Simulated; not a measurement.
FeP₄ in space group C222_1 (No. 20; Fe on 4b, P on 8c, P on 8c), LDA in a plane-wave PAW code. The conduction-band minimum lies on the T–Y line, 22 % of the way from T, with 2 equivalent valleys. Second derivatives d²E/dk² of the lowest band at one valley (eV·Å²), along Cartesian directions:

```
direction  d²E/dk²
---------  -------
[100]        10.93
[010]        6.564
[001]        21.82
[110]        8.739
[101]        16.36
[011]        14.20
```

Problem. Find the principal effective masses, the density-of-states mass and the conductivity mass.

Solution. Off-diagonal terms follow from H_xy = H[110] − (H_xx + H_yy)/2, and m*/mₑ = 7.620 eV·Å² over each eigenvalue: 0.35, 0.70, 1.2. One valley's DOS mass (m₁m₂m₃)^(1/3) = 0.66, conductivity mass 3/(Σ 1/mᵢ) = 0.58 mₑ.

Problem. What effective density of states Nc follows at 300 K for parabolic valleys?

Solution. Nc = 2.509e19 × 2 × (0.66)^(3/2) ≈ 2.7e19 cm⁻³.

Problem. With the computed static dielectric constant 27.8 (mean of the diagonal), estimate a hydrogenic donor's binding energy and radius.

Solution. E = 13.606 eV × 0.58/27.8² ≈ 10 meV; a = 0.529 Å × ε/m* ≈ 25 Å. Semilocal masses tend to be too small where the gap is.

The first step of the workflow began from a Materials Project structure, measured or hypothetical; the Crystallography Open Database files this formula in space group No. 20, but the cells were not matched. Whether it is the stable phase at ambient conditions was not checked. The LDA relaxation kept the symmetry of its start; phonons on a q-mesh show no instability. The run is not spin-polarised.

Potentials: the later of the program's two PAW sets.
